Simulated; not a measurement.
Input and command of a calculation (plane waves; scalar-relativistic PAW potentials unless the input names others):

```yaml
crystal:
  lattice:
    - [21.2, 0.0, 0.0]
    - [0.0, 10.9, 0.0]
    - [0.0, 0.0, 6.8040170097]
  atoms:
    - { symbol: Sn, position: [0.6424396906, 0.4295287921, 0.3387340236] }
    - { symbol: Sn, position: [0.7245079608, 0.4194027815, 0.8419328382] }
    - { symbol: Sn, position: [0.4533892584, 0.4238897991, 0.3322563351] }
    - { symbol: Sn, position: [0.5466107416, 0.4238897991, 0.8322563351] }
    - { symbol: Sn, position: [0.2754920392, 0.4194027815, 0.3419328382] }
    - { symbol: Sn, position: [0.3575603094, 0.4295287921, 0.8387340236] }
    - { symbol: Se, position: [0.7293405054, 0.5845894636, 0.159567311] }
    - { symbol: Se, position: [0.548737514, 0.5642503146, 0.1682064026] }
    - { symbol: Se, position: [0.6365047977, 0.5715269494, 0.6712509206] }
    - { symbol: Se, position: [0.3634952023, 0.5715269494, 0.1712509206] }
    - { symbol: Se, position: [0.451262486, 0.5642503146, 0.6682064026] }
    - { symbol: Se, position: [0.2706594946, 0.5845894636, 0.659567311] }
    - { symbol: H, position: [0.7862844085, 0.5012518153, 0.7185926359] }
    - { symbol: H, position: [0.2137155915, 0.5012518153, 0.2185926359] }
    - { symbol: H, position: [0.782519825, 0.5185626584, 0.2542712131] }
    - { symbol: H, position: [0.217480175, 0.5185626584, 0.7542712131] }
kpoints:
  mp_grid: { grid: [1, 1, 5] }
hamiltonian:
  xc: pbe
  pseudopotentials: { kind: nc, accuracy: standard }
scf:
  occupations: { method: gaussian, width: 0.05 }
output:
  forces: true
  eigenvalues: true
  stress: true
accuracy: medium
```

```bash
dft run input.yaml --threads 4 --pin off --max-ram 11264MiB --backend cpu --events-out ev --progress --plain --runs-dir out
```

Abridged log:
```
Basis set: ecut = 1170.089609 eV, 142867 PW (Γ), exchange–correlation on 480×250×160 points (8 copies of the dense FFT grid, shifted against one another)
Bands: 111, of which v1, the nominal top of the filled ones, is band 92 counted from 1 (91 counted from 0)
Symmetry: 2 space group operations
k-points: 3 of 5 (time reversal used)
SCF iter   1: F=—  HF=-32733.194884 eV  |F-HF|=—  |Δ(HF+E_count)|=         —  Δρ=1.87e-2  dr2=8.62e0  ethr=3.10e-3  ⟨swp⟩=7.0  Hψ=1342  notcnv=0  defer=2
SCF iter   2: F=—  HF=-32731.367946 eV  |F-HF|=—  |Δ(HF+E_count)|=    1.83e0  Δρ=8.38e-3  dr2=2.34e0  ethr=3.10e-3  ⟨swp⟩=3.0  Hψ=505  notcnv=0  defer=38
SCF iter   3: F=—  HF=-32731.041913 eV  |F-HF|=—  |Δ(HF+E_count)|=   3.26e-1  Δρ=4.58e-3  dr2=7.39e-1  ethr=1.27e-3  ⟨swp⟩=4.0  Hψ=440  notcnv=0  defer=23
automatic band count: iteration 3 solves 106 bands in place of 111: the levels show a gap, and the empty bands left out lie too high to hold charge; the band table lists the bands solved (type scf.n_extra_bands for more)
SCF iter   4: F=—  HF=-32730.916446 eV  |F-HF|=—  |Δ(HF+E_count)|=   1.25e-1  Δρ=1.48e-3  dr2=4.08e-2  ethr=4.02e-4  ⟨swp⟩=3.0  Hψ=473  notcnv=0  defer=23
SCF iter   5: F=—  HF=-32730.917124 eV  |F-HF|=—  |Δ(HF+E_count)|=   6.79e-4  Δρ=5.97e-4  dr2=9.39e-3  ethr=2.22e-5  ⟨swp⟩=2.0  Hψ=436  notcnv=0  defer=23
SCF iter   6: F=—  HF=-32730.917068 eV  |F-HF|=—  |Δ(HF+E_count)|=   5.60e-5  Δρ=2.54e-4  dr2=1.29e-3  ethr=5.10e-6  ⟨swp⟩=2.0  Hψ=481  notcnv=0  defer=23
SCF iter   7: F=—  HF=-32730.917287 eV  |F-HF|=—  |Δ(HF+E_count)|=   2.19e-4  Δρ=8.87e-5  dr2=1.02e-4  ethr=6.99e-7  ⟨swp⟩=2.0  Hψ=481  notcnv=0  defer=23
SCF iter   8: F=—  HF=-32730.917412 eV  |F-HF|=—  |Δ(HF+E_count)|=   1.25e-4  Δρ=2.57e-5  dr2=1.28e-5  ethr=5.56e-8  ⟨swp⟩=2.0  Hψ=421  notcnv=0  defer=23
SCF iter   9: F=—  HF=-32730.917381 eV  |F-HF|=—  |Δ(HF+E_count)|=   3.15e-5  Δρ=1.03e-5  dr2=1.06e-6  ethr=6.96e-9  ⟨swp⟩=2.0  Hψ=470  notcnv=0  defer=23
SCF iter  10: F=—  HF=-32730.917382 eV  |F-HF|=—  |Δ(HF+E_count)|=   1.18e-6  Δρ=3.45e-6  dr2=2.42e-7  ethr=5.77e-10  ⟨swp⟩=2.7  Hψ=631  notcnv=0  defer=23
SCF iter  11: F=-32730.917382 eV  HF=-32730.917382 eV  |F-HF|=5.30e-9  |Δ(HF+E_count)|=   9.37e-8  Δρ=1.18e-6  dr2=3.52e-8  ethr=5.43e-11  ⟨swp⟩=15.0  Hψ=1573  notcnv=0
SCF 1 converged in 11 iterations: F = -32730.917382 eV  dr2 = 3.52e-8
SCF converged after 11 iterations
the last check of whether an eigenvalue changes by more than its tolerance under the output density was not made (no_room)
Free energy (F): -32730.917382 eV
Harris-Foulkes:  -32730.917382 eV  (|F-HF|=5.30e-9)
Internal energy: -32730.917382 eV  (E = F + TS)
E sigma→0 (E₀):  -32730.917382 eV
Fermi energy:    -1.424463 eV
--- Forces (eV/Å), atoms counted from 1 ---
  atom   1  Sn    -0.00151232    -0.00259443    -0.00771582
  atom   2  Sn    -0.01368987    -0.01071722     0.00811757
  atom   3  Sn    -0.00712057    -0.00350096     0.00262016
  atom   4  Sn     0.00712057    -0.00350096     0.00262016
  atom   5  Sn     0.01368987    -0.01071722     0.00811757
  atom   6  Sn     0.00151232    -0.00259443    -0.00771582
  atom   7  Se    -0.00509810     0.00439994    -0.00286832
  atom   8  Se     0.00416443    -0.00179176    -0.00191811
  atom   9  Se     0.00210341     0.00630675     0.00630965
  atom  10  Se    -0.00210341     0.00630675     0.00630965
  atom  11  Se    -0.00416443    -0.00179176    -0.00191811
  atom  12  Se     0.00509810     0.00439994    -0.00286832
  atom  13  H      0.01348977     0.00938089    -0.00811606
  atom  14  H     -0.01348977     0.00938089    -0.00811606
  atom  15  H      0.01424978    -0.00146816     0.00358862
  atom  16  H     -0.01424978    -0.00146816     0.00358862
--- Stress (GPa, compression-positive) ---
        0.018536       0.000000       0.000000
        0.000000      -0.004946      -0.000074
        0.000000      -0.000074       0.016813
  P = ⅓ Tr σ = 0.0101 GPa (0.101 kbar)
```

Apart from outputs, empty bands and the relaxation, which only the reference makes, the input differs from a reference run on usual settings in hamiltonian.pseudopotentials: not typed → {"kind": "nc", "accuracy": "standard"}; accuracy: not typed → "medium"; basis.ecutwfc: 420 → not typed. The reference, at the same geometry, ended its own course with pressure 0.00 GPa (averaged over a cell that holds vacuum), largest force 0.010 eV/Å, gap on the mesh 2.41 eV. This run converged in 11 SCF iterations with a total energy on another zero, pressure 0.01 GPa (averaged over a cell that holds vacuum), largest force 0.019 eV/Å, gap on the mesh 2.39 eV.

The run took 120 s on 4 threads of Arm Neoverse V2, on a shared host, peak memory 9 GiB.